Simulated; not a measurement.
**How far is this Bi₇Cl from the hull?**

Method: DFT PBE, scalar-relativistic, plane waves, PAW. All cells share a 420 eV cutoff and Γ-centred k meshes spaced at most about 0.3 Å⁻¹ (about 0.25 or finer for metals, 2π included). No spin polarisation.

The zero of energy is the elements' standard structures at the same level (Cl₂ as a molecule); no fitted shifts are applied.

All energies are static (0 K, no zero-point motion). Weakly bound directions are ill-defined at this level, which has no dispersion term (BiCl3 Pnma). Spin–orbit coupling, which can matter for Bi, is left out.

The competitors are the elements and 1 reference phase of this chemical system (from databases or known types: BiCl3), relaxed at the same level; some compounds that the Crystallography Open Database lists (Bi6Cl7) aren't among them, so the margin is a lower bound.

The candidate was reached from: random cell.

```
Bi Cl
1.0
     6.50201    0.00000    0.00000
     0.00000    6.50201    0.00000
     0.00000    0.00000    6.50201
Bi Cl
7 1
Direct
  0.00000 0.50000 0.50000
  0.50000 0.00000 0.50000
  0.50000 0.50000 0.00000
  0.50000 0.00000 0.00000
  0.00000 0.50000 0.00000
  0.00000 0.00000 0.50000
  0.00000 0.00000 0.00000
  0.50000 0.50000 0.50000
```

Question: Into what would it decompose?

Answer: Its formation energy is 0.017 eV/atom. The lowest competing mixture at this composition is this:

```csv
phase,space group,source,share of atoms,ΔE_f (eV/atom)
Bi,-,element,0.8333,-0.0015
BiCl3,Pnma (No. 62),Materials Project,0.1667,-0.989
```

The lowest database cell of Bi (-0.0015) lies slightly below the reference, hence the non-zero entry.

The mixture lies at -0.166 eV/atom, and the candidate lies at least 183 meV/atom above it (184 meV/atom from unrounded values). The candidate matches no cell in the subsets of the Crystallography Open Database and the Materials Project at hand. Whether it is a true minimum wasn't tested by phonons.
